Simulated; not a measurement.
In PBEsol (plane waves, PAW), Ru in the body-centred tetragonal structure (I4/mmm) relaxes to a = 3.197 Å, c = 2.706 Å.

Electronic character: metallic (no gap). The magnetic state found is ferromagnetic. The net moment is 0.51 μB per atom.

An equation-of-state fit gives a bulk modulus of 303 GPa.

The start of the workflow was typed in or built on a structure type; neither database checked (COD, Materials Project) lists it. It is not the phase usual at ambient conditions (space group No. 194). The cell was relaxed with PBEsol under the symmetry of its start; whether a distortion lowers the energy is not shown. The final state is ferromagnetic, chosen from 4 collinear starts compared on coarse meshes (ties went to the first, and starts can fall back to one state), not a proven ground state. Axis ratios of metals converge slowly with the k-mesh, so a and c are less sure than the volume. Spin–orbit coupling is left out wherever it is not named.

Potentials: the earlier of the program's two PAW sets. The files were generated under PBE; for other functionals the program regenerates the frozen cores, and for LDA and PBEsol the local potential too.
